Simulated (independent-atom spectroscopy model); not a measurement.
**TbGeIr: ion backscattering**

Material: TbGeIr, density 12.507 g/cm³ (from a DFT-relaxed cell). Calculated for a thin film: kinematic factor at the mean atomic weight, Rutherford cross section in the laboratory frame with L'Ecuyer screening, area = atoms × cross section. Energy loss, isotope splitting and nuclear resonances are left out, resolution is ideal, and atoms about as light as the ion give no peak.

Input settings:

```yaml
task: "rbs"
elements: ["Tb", "Ge", "Ir"]
counts: [1, 1, 1]
density: 12.507   # g/cm^3
ion: "He"
ion_energy: 2.3   # MeV
scattering_angle: 150   # deg
```

Conditions: 2.3 MeV ⁴He ions, scattering angle 150°.

```
energy (keV)  assignment  relative intensity  kinematic factor  cross section (b/sr)
        1872          Ge                17.4            0.8139                  1.14
        2094          Tb                71.4            0.9103                  4.70
        2128          Ir               100.0            0.9252                  6.57
```
